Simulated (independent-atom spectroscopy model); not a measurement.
Angle-resolved photoemission from 3 nm MgF₂ on Si

Simulated: angle-resolved photoelectron peak ratio of a uniform film on a substrate, with effective attenuation lengths from TPP-2M inelastic mean free paths (nominal band gaps) corrected for elastic scattering by the single-scattering albedo, Dirac-Hartree-Slater cross sections, magic-angle geometry in the dipole approximation. Angles are from the surface normal. Film MgF₂ (3 g/cm³) on Si (2.33 g/cm³), photon energy 1486.7 eV, peaks Mg 1s (film) and Si 2s (substrate).

Attenuation lengths: 0.685 nm for the film peak in the film, 3.34 nm for the substrate peak in the film and 2.75 nm in the substrate.

The ratio is R = R∞·[1 − exp(−d/(L_f cos θ))]/exp(−d/(L_s cos θ)), with L_f and L_s the first two lengths and R∞ = 1.733 the ratio of the bulk signals, which holds the third.

```tsv
emission angle (°)	film/substrate ratio
0	4.20
10	4.26
20	4.46
30	4.85
40	5.57
45	6.15
50	6.99
55	8.28
```
